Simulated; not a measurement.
CsPbBr3 in space group Pnma (No. 62; Cs on 4c, Pb on 4a, Br on 4c, Br on 8d) at seven volumes, DFT-PBEsol with PAW potentials, shape and atoms relaxed at each. One row is withheld.

| V (Å³/atom) | P (GPa) | gap on the k-mesh (eV) |
|---|---|---|
| 35.467 | 1.68 | 1.84 |
| 36.636 | 1.10 | 1.82 |
| 37.806 | 0.55 | 1.82 |
| 38.975 | 0.00 | 1.85 |
| 40.144 | -0.53 | 1.88 |
| 41.313 | ? | ? |
| 42.483 | -1.36 | 1.95 |

Problem. Fit the shown pressures and predict the withheld one.

Solution. P = (3/2)B₀(x^(7/2) − x^(5/2))[1 + (3/4)(B′ − 4)(x − 1)] with x = (V₀/V)^(2/3). Least squares on the six rows gives V₀ = 38.972 Å³/atom, B₀ = 17.0 GPa, B′ = 1.36. At V = 41.313, x = 0.9619 and P = -0.95 GPa. The run itself gave -0.97 GPa.

Problem. Do the same for the gap.

Solution. A parabola in y = ln(V/V₀) gives E_g = 1.85 + (0.7)y + (6)y² eV; at y = 0.0583 that is 1.91 eV. The run gave 1.92 eV.

The cell was relaxed with PBEsol under the symmetry of its start. Spin–orbit coupling is left out wherever it is not named.

Potentials: the later of the program's two PAW sets.
